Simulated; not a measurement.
**TeI: reading a single point**

```yaml
crystal:
  lattice:
    - [2.34264, 4.05757, 0.00000]
    - [-2.34264, 4.05757, 0.00000]
    - [0.00000, 0.00000, 7.28108]
  atoms:
    - { symbol: I, position: [0.00000, 0.00000, 0.00000] }
    - { symbol: I, position: [0.00000, 0.00000, 0.50000] }
    - { symbol: Te, position: [0.33333, 0.33333, 0.25000] }
    - { symbol: Te, position: [0.66667, 0.66667, 0.75000] }
```

Level: PBE, no spin polarisation; 420 eV; 8×8×5 Γ-centred mesh; fermi-dirac occupations (width 0.1 eV); the program, fixed geometry.

Q: Is it stable against the elements?

A: 0.49 eV an atom against the elements' usual phases (free molecules for gases, crystals otherwise, with no correction for O₂ or N₂), so at this geometry it isn't bound against them. Relaxing would lower it.

Q: Describe some of the short contacts.

A: I–I at 3.64 Å: least valence density 0.10 e/Å³ and ELF 0.08 there. Both are smooth PAW fields, read partly inside the augmentation spheres.

Q: Is the cell too large or too small?

A: The pressure is 3.0 GPa (compression positive), so with the atoms held at these fractions the cell would first expand. The principal stresses 1.2, 1.2, 6.4 GPa differ, so its shape would change too.

Q: What happens at the Fermi level?

A: It is a metal, with about 3.2 states/eV a cell as the mean within 0.25 eV of the Fermi level, mostly Te p (63 %) and I p (32 %).

Origin: a known structure type with other elements, at an estimated volume, so it need not be a known compound.

The run behind this (4 atoms in its input) needed 33 s of wall time on one thread (processor not recorded). The program was a development build.
